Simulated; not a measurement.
BeS (NiAs type, space group No. 194) under volume change, PBEsol (plane waves, PAW), shape and atoms relaxed at each volume.

```json
[
 {"V (Å³/atom)": "10.976", "E − E(relaxed) (meV/atom)": "40.6", "P (GPa)": "12.94"},
 {"V (Å³/atom)": "11.338", "E − E(relaxed) (meV/atom)": "17.2", "P (GPa)": "7.98"},
 {"V (Å³/atom)": "11.699", "E − E(relaxed) (meV/atom)": "4.1", "P (GPa)": "3.70"},
 {"V (Å³/atom)": "12.061", "E − E(relaxed) (meV/atom)": "0.0", "P (GPa)": "0.00"},
 {"V (Å³/atom)": "12.423", "E − E(relaxed) (meV/atom)": "3.7", "P (GPa)": "-3.21"},
 {"V (Å³/atom)": "12.785", "E − E(relaxed) (meV/atom)": "14.2", "P (GPa)": "-5.98"},
 {"V (Å³/atom)": "13.147", "E − E(relaxed) (meV/atom)": "30.5", "P (GPa)": "-8.38"}
]
```

Task: What does a third-order Birch–Murnaghan fit give for V₀, B₀ and B′?

Result: V₀ = 12.06 Å³/atom, B₀ = 115 GPa, B′ = 3.8.

Space group P6_3/mmc (NiAs type). The start of the workflow was typed in or built on a structure type; neither database checked (COD, Materials Project) lists it. COD files the formula under space group No. 216, so this cell is another polymorph or a model. Whether it is the stable phase at ambient conditions was not checked. The cell was relaxed with PBEsol under the symmetry of its start. At this level the phase is dynamically unstable (imaginary phonons).

Potentials: the earlier of the program's two PAW sets. The files were generated under PBE; for other functionals the program regenerates the frozen cores, and for LDA and PBEsol the local potential too.
